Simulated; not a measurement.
The relaxed structure here is a generated cell of Al: the first start was made by placing the elements on the sites of a structure type, and the end was not matched to a known phase here, so it may be hypothetical. Known forms of Al include space group No. 225.

One stationary structure of Al. Calculation: r2SCAN (plane waves to 500 eV, PAW, scalar-relativistic).

```cif
data_Al12
_chemical_formula_sum 'Al12'
_space_group_name_H-M_alt 'P 1'
_space_group_IT_number 1
_cell_length_a 5.06757
_cell_length_b 5.06757
_cell_length_c 8.15146
_cell_angle_alpha 90.000
_cell_angle_beta 90.000
_cell_angle_gamma 90.000
loop_
_space_group_symop_operation_xyz
  'x, y, z'
loop_
_atom_site_label
_atom_site_type_symbol
_atom_site_fract_x
_atom_site_fract_y
_atom_site_fract_z
_atom_site_occupancy
Al1 Al 0.14050 0.14050 0.50000 1
Al2 Al 0.64050 0.35950 0.75000 1
Al3 Al 0.35950 0.64050 0.25000 1
Al4 Al 0.85950 0.85950 0.00000 1
Al5 Al 0.13518 0.25826 0.83817 1
Al6 Al 0.63518 0.24174 0.41183 1
Al7 Al 0.36482 0.75826 0.91183 1
Al8 Al 0.86482 0.74174 0.33817 1
Al9 Al 0.74174 0.86482 0.66183 1
Al10 Al 0.24174 0.63518 0.58817 1
Al11 Al 0.75826 0.36482 0.08817 1
Al12 Al 0.25826 0.13518 0.16183 1
```

### Question
Find the space group and the Wyckoff positions (tolerance 0.01 Å).

### Answer
Space group P4₃2₁2 (No. 96); a = 5.0676 Å, b = 5.0676 Å, c = 8.1515 Å, α = 90.00°, β = 90.00°, γ = 90.00°

```csv
atom,site,symmetry,x,y,z
Al,4a,..2,0.1405,0.1405,0.5000
Al,8b,1,0.2583,0.1352,0.1618
```

### Question
Give the shortest distances between elements (the closest pairs, up to four, under 3.6 Å).

### Answer
Al–Al 2.66 Å.

- Volume per atom: 17.44 Å³
- Band gap: zero (metallic)
- Density of states at the Fermi level: about 0.37 states/eV/atom (0.05 eV Fermi–Dirac broadening, 8×8×5 k-mesh)

No spin polarisation in the result.

The run could not lose the symmetry of its start, so the end can be a saddle point.
